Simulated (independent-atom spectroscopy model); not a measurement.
# X-ray reflectivity of SnO₂ / In₂O₃ / BN / SiC

Calculated: specular X-ray reflectivity by Parratt recursion with Névot-Croce roughness and Henke factors; no beam divergence or background; θ is the grazing angle of incidence, not 2θ. Photon energy 8047.8 eV; layers from the top.

```csv
layer,density (g/cm³),thickness (nm),roughness of its top (nm)
SnO₂,5.99,2.25,0.3
In₂O₃,6.2,3.95,0.52
BN,2,10.1,0.39
SiC,3.21,substrate,0.45
```

```tsv
θ (°)	log₁₀ R
0.1	-0.02
0.15	-0.04
0.2	-0.06
0.25	-0.24
0.3	-0.39
0.35	-0.52
0.4	-0.77
0.45	-1.09
0.5	-1.34
0.55	-1.50
0.6	-1.70
0.65	-2.04
0.7	-2.63
0.75	-3.71
0.8	-3.36
0.85	-3.09
0.9	-3.12
0.95	-3.12
1	-2.96
1.05	-2.84
1.1	-2.83
1.15	-2.95
1.2	-3.18
1.25	-3.48
1.3	-3.68
1.35	-3.80
1.4	-4.03
1.45	-4.56
1.5	-5.00
1.55	-4.31
1.6	-3.99
1.65	-3.91
1.7	-3.96
1.75	-4.04
1.8	-4.06
1.85	-4.05
1.9	-4.09
1.95	-4.24
2	-4.52
2.05	-4.93
2.1	-5.22
2.15	-5.19
2.2	-5.20
2.25	-5.26
2.3	-5.16
2.35	-4.94
2.4	-4.80
2.45	-4.77
2.5	-4.84
2.55	-4.97
```

The reflectivity stays below one half from 0.3° on. Away from its ends the grid shows 5 minima deeper than 0.02 in log₁₀ R, and log₁₀ R is -5.0 at 2.55°.
